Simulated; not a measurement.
IrC (rock salt, Fm-3m) at seven volumes, DFT-PBEsol with PAW potentials, scaled uniformly. One row is withheld.

```csv
V (Å³/atom),P (GPa)
9.377,40.28
9.686,24.50
9.995,?
10.304,-0.03
10.614,-9.53
10.923,-17.55
11.232,-24.36
```

**Question.** Fit the shown pressures and predict the withheld one.

**Answer.** Third-order Birch–Murnaghan: P = (3/2)B₀(x^(7/2) − x^(5/2))[1 + (3/4)(B′ − 4)(x − 1)] with x = (V₀/V)^(2/3). Least squares on the six rows gives V₀ = 10.303 Å³/atom, B₀ = 343.9 GPa, B′ = 4.60. At V = 9.995, x = 1.0204 and P = 11.19 GPa. The run itself gave 11.19 GPa.

The start of the workflow was typed in or built on a structure type; neither database checked (COD, Materials Project) lists it. Whether it is the stable phase at ambient conditions was not checked. The cell was relaxed with PBEsol under the symmetry of its start. At this level the phase is dynamically unstable (imaginary phonons). The run is not spin-polarised. Its formation energy is positive at this level, so the cell may be metastable or incomplete. Scalar-relativistic: spin–orbit coupling is off unless named, which matters more the heavier the elements.

Potentials: the earlier of the program's two PAW sets. The files were generated under PBE; for other functionals the program regenerates the frozen cores, and for LDA and PBEsol the local potential too.
